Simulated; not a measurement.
AlIr in space group Cmcm (No. 63; Al on 4c, Ir on 4c), r²SCAN (plane waves, PAW), all energies at zero smearing, with the estimated change up to a 700 eV cutoff added, with one set of potentials and settings (totals compare only within such a set). Cell of 4 atoms (2 Al, 2 Ir): -24983.715 eV.

```
element             reference phase  E (eV/atom)
-------  --------------------------  -----------
Al       Fm-3m, 1 atoms in the cell    -540.4106
Ir       Fm-3m, 1 atoms in the cell  -11950.0469
```

Formation energy per atom, worked out: (-24983.715 − 2×(-540.4106) − 2×(-11950.0469))/4 = -0.700 eV/atom (-68 kJ per mol of atoms), at 0 K, without zero-point energy or fitted corrections.

The start of the workflow was typed in or built on a structure type; neither database checked (COD, Materials Project) lists it. Whether it is the stable phase at ambient conditions was not checked. The cell was relaxed with r²SCAN under the symmetry of its start; whether a distortion lowers the energy is not shown. No spin polarisation was allowed. The references are the lowest solids computed at this level, not always the standard phases. Spin–orbit coupling is left out wherever it is not named.

Potentials: the earlier of the program's two PAW sets. The files were generated under PBE; for other functionals the program regenerates the frozen cores, and for LDA and PBEsol the local potential too.
